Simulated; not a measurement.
## How far is this FePt4 from the hull?

The calculation used DFT PBE, scalar-relativistic, plane waves, PAW. All cells share a 420 eV cutoff and Γ-centred k meshes spaced at most about 0.3 Å⁻¹ (about 0.25 or finer for metals, 2π included). Spin is collinear.

The zero of energy is the elements' standard structures at the same level; no fitted shifts are applied.

These are static total energies at zero pressure. Spin–orbit coupling, which can matter for Pt, is left out. Another magnetic order may lie lower.

The competitors are the elements and 4 reference phases of this chemical system (from databases or known types: Fe2Pt, Fe3Pt, FePt, FePt3), relaxed at the same level; other known phases may be missing.

The candidate was reached from: Fe and Pt ordered on hcp sites.

```yaml
crystal:
  lattice:
    - [2.75145, 0.00000, 0.00000]
    - [-1.37573, 2.38283, 0.00000]
    - [0.00000, 0.00000, 23.05253]
  atoms:
    - { symbol: Fe, position: [0.00000, 0.00000, 0.00000] }
    - { symbol: Fe, position: [0.33333, 0.66667, 0.50000] }
    - { symbol: Pt, position: [0.00000, 0.00000, 0.80231] }
    - { symbol: Pt, position: [0.00000, 0.00000, 0.19769] }
    - { symbol: Pt, position: [0.33333, 0.66667, 0.30231] }
    - { symbol: Pt, position: [0.33333, 0.66667, 0.69769] }
    - { symbol: Pt, position: [0.33333, 0.66667, 0.90829] }
    - { symbol: Pt, position: [0.33333, 0.66667, 0.09171] }
    - { symbol: Pt, position: [0.00000, 0.00000, 0.40829] }
    - { symbol: Pt, position: [0.00000, 0.00000, 0.59171] }
```

Task: Where does it stand against these competitors?

Result: Not stable. Its formation energy is -0.072 eV/atom. The lowest competing mixture at this composition is this:

```json
{"phase": "Pt", "space group": "-", "source": "element", "share of atoms": "0.2000", "ΔE_f (eV/atom)": "0.000"}
{"phase": "FePt3", "space group": "Pm-3m (No. 221)", "source": "Materials Project", "share of atoms": "0.8000", "ΔE_f (eV/atom)": "-0.194"}
```

The mixture lies at -0.155 eV/atom, and the candidate lies 83 meV/atom above it. The candidate matches no cell in the subsets of the Crystallography Open Database and the Materials Project at hand. It is metastable at best. Whether it is a true minimum wasn't tested by phonons. 
